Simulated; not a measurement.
The relaxed structure here is a generated cell of Rh: the first start was made by placing the elements on the sites of a structure type, and the end was not matched to a known phase here, so it may be hypothetical. Known forms of Rh include space group No. 225.

A relaxed structure of Rh. Calculation: PBE (plane waves to 420 eV, PAW, scalar-relativistic).

```
CELL_PARAMETERS angstrom
      4.86192     0.00000     0.00000
      0.00000     4.86192     0.00000
      0.00000     0.00000     7.56977
ATOMIC_POSITIONS crystal
  Rh 0.26813 0.26813 0.50000
  Rh 0.76813 0.23187 0.75000
  Rh 0.23187 0.76813 0.25000
  Rh 0.73187 0.73187 0.00000
  Rh 0.26362 0.41038 0.83506
  Rh 0.76362 0.08962 0.41494
  Rh 0.23638 0.91038 0.91494
  Rh 0.73638 0.58962 0.33506
  Rh 0.58962 0.73638 0.66494
  Rh 0.08962 0.76362 0.58506
  Rh 0.91038 0.23638 0.08506
  Rh 0.41038 0.26362 0.16494
```

Task: Determine the symmetry and give the standard cell with its independent sites.

Result: Space group P4₃2₁2 (No. 96); a = b = 4.8619 Å, c = 7.5698 Å, α = β = γ = 90.00°

```json
[
 {"atom": "Rh", "site": "4a", "symmetry": "..2", "x": "0.2681", "y": "0.2681", "z": "0.5000"},
 {"atom": "Rh", "site": "8b", "symmetry": "1", "x": "0.4104", "y": "0.2636", "z": "0.1649"}
]
```

Task: Give the shortest distances between elements (the closest pairs, up to four, under 3.6 Å).

Result: Rh–Rh 2.51 Å.

```yaml
volume_per_atom: 14.91 Å³
band_gap: no gap (metallic)
Density of states at the Fermi level: about 1.6 states/eV/atom (0.05 eV Fermi–Dirac broadening, 8×8×5 k-mesh)
```

The run was made without spin polarisation, so magnetism was not tested.

The run could not lose the symmetry of its start, so the end can be a saddle point.
